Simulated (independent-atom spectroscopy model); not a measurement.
## Simulated characterisation of BaAs₂Ru₂

Density 7.517 g/cm³ (from a DFT-relaxed cell); formula mass 489 g/mol; mass fractions Ba 28.1 %, As 30.6 %, Ru 41.3 %.

**Neutron scattering length density.** Computed from tabulated neutron scattering lengths and cross sections; absorption goes as the wavelength, and magnetic scattering is left out.

Wavelength 1.54 Å.

```
Scattering length density                                : 2.99 × 10⁻⁶ Å⁻²
Critical q                                               : 0.0122 Å⁻¹
Absorption coefficient                                   : 0.121 cm⁻¹
Incoherent coefficient                                   : 0.00990 cm⁻¹
N × coherent cross section (no crystal structure)        : 0.245 cm⁻¹
1/e length, absorption and incoherent                    : 76.6 mm
X-ray scattering length density at Cu Kα (rₑNΣf₁, Henke) : 54.0 × 10⁻⁶ Å⁻²
```

**Ion backscattering.** Calculated for a thin film: kinematic factor at the mean atomic weight, Rutherford cross section in the laboratory frame with L'Ecuyer screening, area = atoms × cross section. Energy loss, isotope splitting and nuclear resonances are left out, resolution is ideal, and atoms about as light as the ion give no peak.

Conditions: 1 MeV ⁴He ions, scattering angle 150°.

```tsv
energy (keV)	assignment	relative intensity	kinematic factor	cross section (b/sr)
819	As	56.4	0.8191	6.38
863	Ru	100.0	0.8625	11.3
897	Ba	80.6	0.8969	18.2
```
